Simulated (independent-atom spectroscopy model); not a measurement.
Model calculation of the specular X-ray reflectivity by Parratt recursion with Névot-Croce roughness and Henke factors; no beam divergence or background; θ is the grazing angle of incidence, not 2θ. Photon energy 17479.3 eV (λ = 0.7093 Å).

Q: A film of Hf lies on MgO (density 3.58 g/cm³, roughness 0.32 nm). What thickness, density and surface roughness give this curve?

(θ (°), log₁₀ R): (0.100, -0.05), (0.150, -0.16), (0.200, -0.40), (0.250, -0.84), (0.300, -1.64), (0.350, -2.92), (0.400, -2.37), (0.450, -2.27), (0.500, -2.53), (0.550, -3.12), (0.600, -4.54), (0.650, -3.66), (0.700, -3.37), (0.750, -3.47), (0.800, -3.87), (0.850, -4.86), (0.900, -5.12), (0.950, -4.39), (1.000, -4.30), (1.050, -4.52), (1.100, -5.07), (1.150, -6.13), (1.200, -5.45), (1.250, -5.16), (1.300, -5.21), (1.350, -5.52), (1.400, -6.06), (1.450, -6.30), (1.500, -6.04), (1.550, -5.97), (1.600, -6.11), (1.650, -6.42), (1.700, -6.74), (1.750, -6.79), (1.800, -6.74), (1.850, -6.80), (1.900, -6.98), (1.950, -7.22), (2.000, -7.39), (2.050, -7.45), (2.100, -7.52), (2.150, -7.64), (2.200, -7.81), (2.250, -7.99), (2.300, -8.12), (2.350, -8.23), (2.400, -8.34), (2.450, -8.49), (2.500, -8.64), (2.550, -8.80)

A: The curve was made with thickness 7.17 nm, density 11.44 g/cm³ and roughness 0.5 nm. In a fit the fringe spacing fixes the thickness, the fringe contrast, and the critical angle where the film's is the higher one, the density, and the decay at high angle the roughness. Three successive clear minima on this grid, from 1.15° to 1.75°, give λ/(2Δsin θ) ≈ 6.8 nm without a refraction correction.
